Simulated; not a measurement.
According to r²SCAN (plane waves, PAW), BaSrTi2O6 in the cubic phase (Fm-3m; Sr on 4a, Ti on 8c, O on 24d, Ba on 4b) relaxes to a = 7.905 Å. Sr has 12 nearest neighbours from 2.79 Å (cuboctahedral); Ti has 6 nearest neighbours from 1.98 Å (octahedral); Ba has 12 nearest neighbours from 2.79 Å (cuboctahedral). Its formation energy from the elements is -3.39 eV/atom, with no fitted shifts.

The Kohn–Sham gap is 2.21 eV (direct). The valence maximum lies at Γ and the conduction minimum at Γ. HSE06 on the same cell gives 3.27 eV. Gap from r²SCAN with spin–orbit coupling: 2.20 eV. The magnetic state found is non-magnetic (starting moments vanished).

An equation-of-state fit gives a bulk modulus of 1850 kbar. The relaxed-ion elastic constants in GPa are C11 = 332, C12 = 111, C44 = 128. The elastic constants imply a Debye temperature near 662 K. Bader charges are Sr +1.64, Ti +2.33, O -1.31, Ba +1.57 e.

The start of the workflow was typed in or built on a structure type; neither database checked (COD, Materials Project) lists it. Whether it is the stable phase at ambient conditions was not checked. The cell was relaxed with r²SCAN under the symmetry of its start; its stability against distortions is not shown here. The workflow began spin-polarised and lost its moments. The references are the lowest solids computed at this level, not always the standard phases (solids in place of the gases). Spin–orbit coupling is left out wherever it is not named.

Potentials: the later of the program's two PAW sets.
